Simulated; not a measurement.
According to plane-wave PAW PBEsol, Ti4AlN3 in the hexagonal phase (P6_3/mmc; Pearson symbol hP16) relaxes to a = 2.962 Å, c = 23.267 Å. Ti on 4f has 6 nearest neighbours from 2.09 Å (octahedral); Ti on 4e has 3 nearest neighbours from 2.05 Å (trigonal pyramidal); N on 4f has 6 nearest neighbours from 2.05 Å (octahedral). Its formation energy from the elements is -1.62 eV/atom, with no fitted shifts.

Electronic character: metallic (no gap).

The relaxed-ion elastic constants in GPa are C11 = 428, C12 = 108, C13 = 112, C33 = 382, C44 = 168. The elastic constants imply a Debye temperature near 842 K.

The workflow started from a Materials Project entry (that database holds measured and hypothetical structures alike); the Crystallography Open Database files this formula in space group No. 194, but the cells were not matched. Whether it is the stable phase at ambient conditions was not checked. The cell was relaxed with PBEsol under the symmetry of its start; whether a distortion lowers the energy is not shown. No spin polarisation was allowed. As this level gives no gap, shear constants depend on the k-mesh and smearing (Fermi–Dirac, 0.1 eV here). The references are the lowest solids computed at this level, not always the standard phases (solids in place of the gases).

Potentials: the later of the program's two PAW sets.
